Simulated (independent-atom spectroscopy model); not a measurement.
Calculated for a thin film: kinematic factor at the mean atomic weight, Rutherford cross section in the laboratory frame with L'Ecuyer screening, area = atoms × cross section. Energy loss, isotope splitting and nuclear resonances are left out, resolution is ideal, and atoms about as light as the ion give no peak. Conditions: 2 MeV ⁴He ions, scattering angle 160°.

**Question.** Which composition gives this spectrum?

```
energy (keV)  relative intensity
        1146                12.5
        1679               100.0
        1720                66.5
```

In this model the signal per atom, relative to the largest, is 0.0940 for the peak at 1146, 0.751 for the peak at 1679, 1.00 for the peak at 1720.

A. Y₂Si₂Rh
B. YSi₂Rh₂
C. Y₂Si₃Rh
D. YSiRh₂

**Answer.** A. Assignments: 1146 Si, 1679 Y, 1720 Rh. Intensity over signal per atom gives Si 12.5/0.0940 ≈ 130, Y 100.0/0.751 ≈ 130, Rh 66.5/1.00 ≈ 67, in the ratio 2 : 2 : 1.
